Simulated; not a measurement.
ZnSiP2 (chalcopyrite, I-42d) at seven volumes, HSE06 in a plane-wave PAW code, shape and atoms relaxed at each. One row is withheld.

| V (Å³/atom) | P (GPa) | gap on the k-mesh (eV) |
|---|---|---|
| 17.373 | 10.63 | 1.76 |
| 17.946 | 6.51 | 1.85 |
| 18.519 | 3.00 | 1.93 |
| 19.092 | 0.00 | 2.00 |
| 19.664 | -2.55 | 2.07 |
| 20.237 | -4.72 | 2.13 |
| 20.810 | ? | ? |

Question: Fit the shown pressures and predict the withheld one.

Answer: Third-order Birch–Murnaghan: P = (3/2)B₀(x^(7/2) − x^(5/2))[1 + (3/4)(B′ − 4)(x − 1)] with x = (V₀/V)^(2/3). Least squares on the six rows gives V₀ = 19.093 Å³/atom, B₀ = 91.95 GPa, B′ = 4.29. At V = 20.810, x = 0.9442 and P = -6.59 GPa. The run itself gave -6.57 GPa.

Question: Do the same for the gap.

Answer: A parabola in y = ln(V/V₀) gives E_g = 2.00 + (2.3)y + (-2)y² eV; at y = 0.0861 that is 2.19 eV. The run gave 2.18 eV.

The cell was relaxed with HSE06 under the symmetry of its start.

Potentials: the later of the program's two PAW sets.
